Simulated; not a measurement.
CmAu (CsCl-type structure)

Method: PBE+U (U_eff = 4 eV on Cm 5f), scalar-relativistic; collinear spin; PAW, 420 eV, 3×3×3 k-mesh, Gaussian smearing of 0.05 eV. The datasets are the program's generated set soft_2.

```cif
data_structure
_symmetry_space_group_name_H-M 'P 1'
_symmetry_Int_Tables_number 1
_cell_length_a 7.3650
_cell_length_b 7.3650
_cell_length_c 7.3650
_cell_angle_alpha 90.000
_cell_angle_beta 90.000
_cell_angle_gamma 90.000
_cell_volume 399.50
loop_
_atom_site_label
_atom_site_type_symbol
_atom_site_fract_x
_atom_site_fract_y
_atom_site_fract_z
_atom_site_occupancy
Cm1 Cm 0.00000 0.00000 0.00000 1
Au1 Au 0.25000 0.25000 0.25000 1
Cm2 Cm 0.00000 0.00000 0.50000 1
Au2 Au 0.25000 0.25000 0.75000 1
Cm3 Cm 0.00000 0.50000 0.00000 1
Au3 Au 0.25000 0.75000 0.25000 1
Cm4 Cm 0.00000 0.50000 0.50000 1
Au4 Au 0.25000 0.75000 0.75000 1
Cm5 Cm 0.50000 0.00000 0.00000 1
Au5 Au 0.75000 0.25000 0.25000 1
Cm6 Cm 0.50000 0.00000 0.50000 1
Au6 Au 0.75000 0.25000 0.75000 1
Cm7 Cm 0.50000 0.50000 0.00000 1
Au7 Au 0.75000 0.75000 0.25000 1
Cm8 Cm 0.50000 0.50000 0.50000 1
Au8 Au 0.75000 0.75000 0.75000 1
```

This is a trial structure made by placing the elements on a prototype's sites, so it needn't be the stable form.

Starting moments: Cm 7.7 μB on each such atom, all parallel.

The run ends ferromagnetic, with site spin moments Cm 6.94 μB.

The cell above (space group Pm-3m at a tolerance of 0.05 Å) comes from a relaxation within its symmetry on a finer mesh. All atoms were then moved at random (spread 0.05 Å) and the cell was relaxed without symmetry at fixed volume.

Is the structure a local minimum under this test?

It returns: the energy ends within 0.1 meV/atom of the undisturbed cell and space group Pm-3m is found again (tolerance 0.05 Å). The test covers only distortions that fit this cell.

Spin–orbit coupling, which matters for such heavy elements, is left out. The program warned that another magnetic order may lie lower. Site moments are of spin, integrated over atomic spheres. Only parallel moments were tried, so the real magnetic order may be another. The k-mesh is coarse, so small energy differences aren't converged.

Wall times with 16 atoms in the input, where recorded: PBE+U single point, 1.7 min; PBE+U fixed-volume relaxation, 32 min. They ran on 2 threads (processor not recorded). Launch command: `dft run input.yaml --threads 2 --pin off --max-ram 2662MiB --backend cpu --events-out ev --progress --plain --runs-dir out`. This isn't a like-for-like benchmark. The program was a development build.
